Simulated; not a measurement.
BaMoO₃:
```cif
data_BaMoO3
_chemical_formula_sum 'Ba1 Mo1 O3'
_space_group_name_H-M_alt 'P 1'
_space_group_IT_number 1
_cell_length_a 4.03857
_cell_length_b 4.03857
_cell_length_c 4.03857
_cell_angle_alpha 90.000
_cell_angle_beta 90.000
_cell_angle_gamma 90.000
loop_
_space_group_symop_operation_xyz
  'x, y, z'
loop_
_atom_site_label
_atom_site_type_symbol
_atom_site_fract_x
_atom_site_fract_y
_atom_site_fract_z
_atom_site_occupancy
Ba1 Ba 0.50000 0.50000 0.50000 1
Mo1 Mo 0.00000 0.00000 0.00000 1
O1 O 0.00000 0.50000 0.00000 1
O2 O 0.50000 0.00000 0.00000 1
O3 O 0.00000 0.00000 0.50000 1
```

Relaxed with DFT-r²SCAN with PAW potentials. Indices refer to the conventional cell of Pm-3m, a = b = c = 4.0386 Å, α = β = γ = 90.00°.

Q: Simulate the powder diffraction pattern (Mo Kα, λ = 0.71073 Å; lines above 1 %) up to 2θ = 45°.

A: Simulated powder pattern, Mo Kα, λ = 0.71073 Å (kinematic, ideal powder, no thermal factors, no anomalous dispersion; the 30 strongest lines at most, above 1 %, up to 2θ = 45°):

| 2θ (°) | d (Å) | I/Imax (%) | hkl |
|---|---|---|---|
| 14.30 | 2.856 | 100 | (110) |
| 17.53 | 2.332 | 5.9 | (111) |
| 20.27 | 2.019 | 33 | (200) |
| 24.89 | 1.649 | 45 | (211) |
| 28.82 | 1.428 | 22 | (220) |
| 32.31 | 1.277 | 21 | (310) |
| 33.94 | 1.218 | 1.9 | (311) |
| 35.49 | 1.166 | 7.4 | (222) |
| 38.45 | 1.079 | 24 | (321) |
| 41.22 | 1.010 | 3.4 | (400) |
| 43.84 | 0.952 | 12 | (411)+(330) |

The first step of the workflow began from a Materials Project structure, measured or hypothetical; the Crystallography Open Database copy checked does not list it. Its standing as an ambient phase is unchecked. The r²SCAN relaxation kept the symmetry of its start; whether a distortion lowers the energy is not shown. The run is not spin-polarised. No Hubbard U is applied. Spin–orbit coupling is left out wherever it is not named.

Potentials: the later of the program's two PAW sets.
